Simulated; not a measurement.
**Phonons of NaFeO2-type KAcS₂**

The computed numbers are results of PBEsol, scalar-relativistic (no spin polarisation) in a plane-wave PAW code at 600 eV, Gaussian smearing of 0.05 eV. The datasets are the program's generated set soft_2.

```
K Ac S
1.0
     2.19023    1.26453    7.27311
    -2.19023    1.26453    7.27311
     0.00000   -2.52906    7.27311
K Ac S
1 1 2
Direct
  0.50000 0.50000 0.50000
  0.00000 0.00000 0.00000
  0.26149 0.26149 0.26149
  0.73851 0.73851 0.73851
```

The cell came from substitution into a structure type; whether the compound takes it is for experiment to say.

Force constants come from finite displacements in a 2×2×2 supercell (the unit cell's 6×6×6 k-mesh, folded to it); the long-range dipole term is included. Masses typed (u): Ac 227.0. Points in reciprocal vectors of this cell: Γ = (0.000, 0.000, 0.000), T = (0.500, 0.500, 0.500), H2 = (0.813, 0.187, 0.500), H0 = (0.500, -0.187, 0.187), L = (0.500, 0.000, 0.000), S0 = (0.343, -0.343, 0.000), S2 = (0.657, 0.000, 0.343), F = (0.500, 0.000, 0.500).

Is the structure dynamically stable along this path, and where does the spectrum end?

Yes: no branch is imaginary beyond numerical noise. The highest frequency is 270 cm⁻¹, at Γ. Points that don't fit the supercell are interpolated. At Γ the polar modes depend on the direction of approach; the table gives the limit along the path's first leg.

Frequencies at the named points (cm⁻¹, imaginary ones negative):
| point | ω (cm⁻¹) |
| --- | --- |
| Γ | 0 0 0 87 87 154 162 162 191 191 228 254 |
| T | 32 32 53 82 82 134 160 160 192 192 241 247 |
| H2 | 53 91 92 111 117 122 181 181 188 200 206 215 |
| H0 | 53 91 92 111 117 122 181 181 188 200 206 215 |
| L | 62 65 91 112 119 121 170 188 189 190 195 244 |
| S0 | 54 92 93 113 115 121 180 182 188 203 203 214 |
| S2 | 54 92 93 113 115 121 180 182 188 203 203 214 |
| F | 51 65 91 95 120 137 173 183 183 188 198 247 |

What does the harmonic approximation give for the vibrational free energy, entropy and heat capacity?

Zero-point energy 26.7 meV/atom.
```tsv
T (K)	F_vib (meV/atom)	S (J/K per mole of atoms)	C_V (J/K per mole of atoms)
100	21.0	14.0	17.4
200	-1.4	28.1	22.6
300	-35.7	37.6	23.8
400	-78.4	44.5	24.3
500	-127.4	49.9	24.5
600	-181.6	54.4	24.7
700	-240.0	58.2	24.7
800	-302.1	61.5	24.8
900	-367.5	64.5	24.8
1000	-435.6	67.1	24.8
```

The highest mode, 270 cm⁻¹, is worth 390 K. At 300 K the heat capacity has reached 96 % of the classical limit 3R = 24.9 J/K per mole of atoms: a mode at k_BT already holds 92 % of its classical share, and one at 1.5 k_BT 83 %.

For elements this heavy, spin–orbit coupling would shift levels and gaps; it isn't included here.

Timing: the PBEsol phonon run behind this took 24 min (wall time) on 4 threads (processor not recorded). The program was a development build.
